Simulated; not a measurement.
Values for one crystal, relaxed and computed with DFT-PBE+D3(BJ) with PAW potentials; other levels are named.

- Volume per atom = 13.36 Å³
- Electronic character = metallic (no gap)
- Bulk modulus (Birch–Murnaghan fit) = 109 GPa
- Formation energy from the elements (no fitted shifts) = 0.25 eV/atom
- Pressure derivative B′ = 5.1
- Density of states at the Fermi level = 0.23 states/eV per atom (mean over ±0.08 eV)

**Question.** Pick the material that matches.
A. MoN2, R3m (Mo on 3a, N on 3a, N on 3a)
B. Ge2BN, R3m (B on 3a, N on 3a, Ge on 3a, Ge on 3a)
C. CoGe2, P6/mmm (Co on 1a, Ge on 2d)
D. ReSe2, R3m (Re on 3a, Se on 3a, Se on 3a)

**Answer.** B, Ge2BN, R3m (B on 3a, N on 3a, Ge on 3a, Ge on 3a)

The start of the workflow was typed in or built on a structure type; neither database checked (COD, Materials Project) lists it. Its standing as an ambient phase is unchecked. The PBE+D3(BJ) relaxation kept the symmetry of its start; its stability against distortions is not shown here. Its formation energy is positive at this level, so the cell may be metastable or incomplete. The references are the lowest solids computed at this level, not always the standard phases (solids in place of the gases). Spin–orbit coupling is left out wherever it is not named.

Potentials: the earlier of the program's two PAW sets.
